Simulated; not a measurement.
The cell whose phonons are given is a generated cell of Mg: the first start was made by placing the elements on the sites of a structure type, and the end was not matched to a known phase here, so it may be hypothetical. Known forms of Mg include space group No. 194.

Phonons of a relaxed structure of Mg by density-functional perturbation theory (low response-accuracy setting, no LO–TO term) at Γ and zone-boundary points with q components 0 or ½ of the primitive reciprocal vectors. Level of theory: PBEsol (plane waves to 420 eV, PAW, scalar-relativistic). Γ-centred k-mesh 8×8×8, Fermi–Dirac smearing 0.05 eV. The values are rounded to 5 cm⁻¹; in metals and narrow-gap cells they move by 10 % and more with mesh and smearing.

```yaml
crystal:
  lattice:
    - [5.68730, 0.00000, 0.00000]
    - [0.00000, 5.68730, 0.00000]
    - [0.00000, 0.00000, 5.68730]
  atoms:
    - { symbol: Mg, position: [0.25000, 0.00000, 0.50000] }
    - { symbol: Mg, position: [0.75000, 0.00000, 0.50000] }
    - { symbol: Mg, position: [0.00000, 0.50000, 0.25000] }
    - { symbol: Mg, position: [0.00000, 0.50000, 0.75000] }
    - { symbol: Mg, position: [0.50000, 0.25000, 0.00000] }
    - { symbol: Mg, position: [0.50000, 0.75000, 0.00000] }
    - { symbol: Mg, position: [0.00000, 0.00000, 0.00000] }
    - { symbol: Mg, position: [0.50000, 0.50000, 0.50000] }
```

Space group Pm-3n (No. 223).

```json
[
 {"q": "Γ", "wavenumbers (cm⁻¹; i marks imaginary)": "0 (×3), 100 (×3), 105 (×3), 110 (×3), 125 (×3), 200 (×3), 210 (×3), 330 (×3)"},
 {"q": "X (½, 0, 0)", "wavenumbers (cm⁻¹; i marks imaginary)": "45 (×2), 65 (×2), 110 (×2), 115 (×2), 125 (×2), 130 (×2), 140 (×2), 180 (×2), 205 (×2), 215 (×2), 245 (×2), 330 (×2)"},
 {"q": "M (½, ½, 0)", "wavenumbers (cm⁻¹; i marks imaginary)": "55 (×2), 105, 115 (×4), 120 (×3), 140, 145 (×2), 170, 180, 190, 195, 210 (×2), 245 (×2), 250 (×2), 330"},
 {"q": "R (½, ½, ½)", "wavenumbers (cm⁻¹; i marks imaginary)": "110 (×6), 115 (×4), 140 (×2), 190 (×6), 250 (×6)"}
]
```

What do these wavenumbers say about the structure?

No instability shows at these points (nothing beyond 15i cm⁻¹, the threshold used here). Other wavevectors were not sampled, so this does not prove stability.

No spin polarisation in the result.
